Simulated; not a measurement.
YN:
```
CELL_PARAMETERS angstrom
      0.00000     2.44785     2.44785
      2.44785     0.00000     2.44785
      2.44785     2.44785     0.00000
ATOMIC_POSITIONS crystal
  Y  0.00000 0.00000 0.00000
  N  0.50000 0.50000 0.50000
```

Relaxed with r²SCAN. Special points in fractions of this cell's reciprocal vectors: Γ (0.000, 0.000, 0.000); X (0.500, 0.000, 0.500); U (0.625, 0.250, 0.625); K (0.375, 0.375, 0.750); L (0.500, 0.500, 0.500); W (0.500, 0.250, 0.750).

Question: List the band energies nearest the valence-band maximum at these points for plane-wave PAW r²SCAN with spin–orbit coupling.

Answer: In eV from the valence-band maximum; about four levels below and three above (degenerate sets whole), none deeper than 8.9 eV; points with the same levels are listed once.

```csv
k,below,above
Γ,0.00 0.00 0.00 0.00,3.52 3.52 3.52 3.52
X,-0.46 -0.46 -0.37 -0.37,0.56 0.56 7.29 7.29
U,-1.62 -1.62 -1.35 -1.35,2.84 2.84 6.76 6.76
L,-2.30 -2.30 -2.30 -2.30,6.19 6.19 6.81 6.81
W,-1.61 -1.61 -1.49 -1.49,4.41 4.41 4.44 4.44
```

Space group Fm-3m (rock salt). Symmetry was held in the r²SCAN relaxation. No spin polarisation was allowed.

Potentials: the later of the program's two PAW sets.
